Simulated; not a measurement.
# Structure search: one HfSiI4Br4 candidate

Level of theory: DFT PBE+D3(BJ), scalar-relativistic, plane waves, PAW. Cutoff 420 eV, Gaussian smearing, Γ-centred meshes. Cell and atoms relax first on a coarse mesh and then on a finer one. In between, the cell is made exact in the group found at 0.06 Å. In metals the finer mesh still leaves noise of several meV/atom or more. The steps can't lower the symmetry of their start. No spin polarisation.

The guess for HfSiI4Br4 was made by a generator: two kinds of sheet stacked in turn (Pmmm, No. 47) (elements of the layers in order: SiI4 (CuCl4 type), HfBr4 (HfS4 type)).

```yaml
crystal:
  lattice:
    - [5.24897, 0.00000, 0.00000]
    - [0.00000, 5.24897, 0.00000]
    - [0.00000, 0.00000, 17.14613]
  atoms:
    - { symbol: Hf, position: [0.50000, 0.00000, 0.50000] }
    - { symbol: Si, position: [0.00000, 0.00000, 0.00000] }
    - { symbol: I, position: [0.00000, 0.00000, 0.84877] }
    - { symbol: I, position: [0.00000, 0.00000, 0.15123] }
    - { symbol: I, position: [0.00000, 0.50000, 0.00000] }
    - { symbol: I, position: [0.50000, 0.00000, 0.00000] }
    - { symbol: Br, position: [0.50000, 0.50000, 0.50000] }
    - { symbol: Br, position: [0.00000, 0.00000, 0.50000] }
    - { symbol: Br, position: [0.50000, 0.00000, 0.65718] }
    - { symbol: Br, position: [0.50000, 0.00000, 0.34282] }
```

Energies over the elements count from the elements' standard structures at the same level, with no fitted energy shifts. The references include crystalline Br.

Task: Describe the relaxed structure.

Result: The symmetry stays Pmmm (No. 47). The volume per atom shrinks by 3.2 %, from 47.2 to 45.7 Å³. The shortest distance goes from 2.59 Å (Si–I) to 2.50 Å (Hf–Br). The end is written in a standard setting, so origin, axes and order of atoms can differ from the start's. Conventional cell: a = 5.429 Å, b = 5.453 Å, c = 15.441 Å. Hf is surrounded by 2 Br at 2.50 Å and 4 Br at 2.71–2.73 Å; Si is surrounded by 6 I at 2.60–2.73 Å; I on a site of symmetry mm2 has 1 Si at 2.60 Å; I on a site of symmetry mmm has 2 Si at 2.71 Å; Br on a site of symmetry mmm is surrounded by 2 Hf at 2.71 Å; 3 more sites not described.

```yaml
crystal:
  lattice:
    - [5.42926, 0.00000, 0.00000]
    - [0.00000, 5.45291, 0.00000]
    - [0.00000, 0.00000, 15.44088]
  atoms:
    - { symbol: Hf, position: [0.00000, 0.50000, 0.50000] }
    - { symbol: Si, position: [0.00000, 0.00000, 0.00000] }
    - { symbol: I, position: [0.00000, 0.00000, 0.83185] }
    - { symbol: I, position: [0.00000, 0.00000, 0.16815] }
    - { symbol: I, position: [0.50000, 0.00000, 0.00000] }
    - { symbol: I, position: [0.00000, 0.50000, 0.00000] }
    - { symbol: Br, position: [0.50000, 0.50000, 0.50000] }
    - { symbol: Br, position: [0.00000, 0.00000, 0.50000] }
    - { symbol: Br, position: [0.00000, 0.50000, 0.66220] }
    - { symbol: Br, position: [0.00000, 0.50000, 0.33780] }
```

Task: Give its energy and gap.

Result: The formation energy is −0.48 eV/atom and the gap on the 8×8×4 mesh of the 10-atom cell is 0 eV (a metal).

Whether it is stable depends on the other phases of the system, which aren't compared here.

The last run used Gaussian smearing of 0.10 eV. These runs have no spin–orbit coupling, which can matter for Hf and I. The cell is a metal run without spin; a magnetic state may lie lower. Symmetry constrained the relaxation, so the result can be a saddle point.

Wall time of the runs with 10 atoms in the input, where recorded: PBE+D3(BJ) single point, 49 s; PBE+D3(BJ) cell relaxation (2 runs), 6.2 to 28 min each. They ran on one thread of AMD EPYC (Zen 3). Launch command: `dft run input.yaml --threads 1 --pin off --max-ram 2560MiB --backend cpu --events-out ev --progress --plain --runs-dir out`. Each time covers all that its run computed. The hosts were shared with other jobs. The program was a development build.
